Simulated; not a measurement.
Values for one crystal, relaxed and computed with an electronic-structure code at the r²SCAN+D4 level (PAW); other levels are named.

Volume per atom: 33.19 Å³
Band gap: 0.29 eV (indirect)
Hole effective mass: 0.49, 2.3, 2.3 mₑ (principal values)
Conduction-band minimum: at L (3 equivalent valleys)
Smallest direct gap on the standard path: 0.35 eV
Valence-band maximum: at Γ
Electron effective mass: 4.8, 5.1, 13 mₑ (principal values)

**Question.** Pick the material that matches.
A. SmSI, R-3m (I on 6c, S on 6c, Sm on 6c)
B. Bi2Se3, R-3m (Bi on 6c, Se on 3a, Se on 6c)
C. PtS2, CdI2 type
D. Zr3Tl2Cu2S8, C2/m (Pearson symbol mS30)

**Answer.** A, SmSI, R-3m (I on 6c, S on 6c, Sm on 6c)

The workflow started from an entry of the Crystallography Open Database (COD). Its standing as an ambient phase is unchecked. The r²SCAN+D4 relaxation kept the symmetry of its start; whether a distortion lowers the energy is not shown. Spin order of the final state: ferromagnetic, the only order run, not a proven ground state. The 4f shell is in the valence, and the state reached may lie above the lowest one. Other orbital occupations within this spin state were not tried. No Hubbard U is applied. Point labels and valley counts follow the primitive cell and its R-3m symmetry. Spin–orbit coupling is left out wherever it is not named.

Potentials: the later of the program's two PAW sets.
